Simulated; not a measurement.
Li:
```cif
data_Li9
_chemical_formula_sum 'Li9'
_space_group_name_H-M_alt 'R-3m :H'
_space_group_IT_number 166
_space_group_name_Hall '-R 3 2"'
_cell_length_a 2.95597
_cell_length_b 2.95597
_cell_length_c 21.71324
_cell_angle_alpha 90.000
_cell_angle_beta 90.000
_cell_angle_gamma 120.000
loop_
_atom_site_label
_atom_site_type_symbol
_atom_site_symmetry_multiplicity
_atom_site_Wyckoff_symbol
_atom_site_fract_x
_atom_site_fract_y
_atom_site_fract_z
_atom_site_occupancy
Li1 Li 6 c 0.00000 0.00000 0.22224 1
Li2 Li 3 a 0.00000 0.00000 0.00000 1
```
(The calculation used a cell of 3 atoms; values per cell refer to that cell.)

Relaxed with PBE+D3(BJ).

Which orbitals make up the states near the Fermi level in PBE+D3(BJ) in a plane-wave PAW code?

Within 0.5 eV of the Fermi level: Li 2s 65 %, outside the projected shells 34 %. Projections are on Löwdin-orthogonalised atomic valence shells; empty p or d shells of many metals are not among them.

Tabulate the density of states.

States/eV per cell of 3 atoms, in 0.25 eV bins, energy from the Fermi level.

| E (eV) | total | Li 2s | Li 1s |
|---|---|---|---|
| -3.85 | 0.00 | 0.00 | 0.00 |
| -3.60 | 0.17 | 0.15 | 0.02 |
| -3.35 | 0.36 | 0.33 | 0.03 |
| -3.10 | 0.47 | 0.44 | 0.03 |
| -2.85 | 0.56 | 0.52 | 0.03 |
| -2.60 | 0.63 | 0.60 | 0.03 |
| -2.35 | 0.70 | 0.67 | 0.02 |
| -2.10 | 0.77 | 0.74 | 0.02 |
| -1.85 | 0.83 | 0.79 | 0.01 |
| -1.60 | 0.88 | 0.85 | 0.01 |
| -1.35 | 0.94 | 0.89 | 0.00 |
| -1.10 | 1.00 | 0.93 | 0.00 |
| -0.85 | 1.06 | 0.95 | 0.00 |
| -0.60 | 1.14 | 0.97 | 0.00 |
| -0.35 | 1.24 | 0.97 | 0.01 |
| -0.10 | 1.44 | 0.97 | 0.01 |
| 0.15 | 1.43 | 0.85 | 0.01 |
| 0.40 | 1.34 | 0.70 | 0.01 |
| 0.65 | 1.28 | 0.57 | 0.01 |
| 0.90 | 1.23 | 0.46 | 0.01 |
| 1.15 | 1.18 | 0.36 | 0.01 |
| 1.40 | 1.30 | 0.37 | 0.01 |
| 1.65 | 1.11 | 0.28 | 0.01 |
| 1.90 | 0.97 | 0.20 | 0.00 |
| 2.15 | 0.81 | 0.14 | 0.00 |
| 2.40 | 0.64 | 0.09 | 0.00 |
| 2.65 | 0.37 | 0.04 | 0.00 |
| 2.90 | 0.29 | 0.03 | 0.00 |
| 3.15 | 0.27 | 0.02 | 0.00 |
| 3.40 | 0.91 | 0.33 | 0.01 |
| 3.65 | 1.76 | 0.74 | 0.02 |
| 3.90 | 1.89 | 0.62 | 0.02 |
| 4.15 | 1.81 | 0.59 | 0.02 |
| 4.40 | 1.27 | 0.32 | 0.01 |
| 4.65 | 1.24 | 0.23 | 0.00 |

The workflow started from a Materials Project entry (that database holds measured and hypothetical structures alike); the Crystallography Open Database files this formula in space group No. 166, but the cells were not matched. It is not the phase usual at ambient conditions (space group No. 229). The PBE+D3(BJ) relaxation kept the symmetry of its start; whether a distortion lowers the energy is not shown. The pairwise dispersion correction was not fitted to metals.

Potentials: the later of the program's two PAW sets.
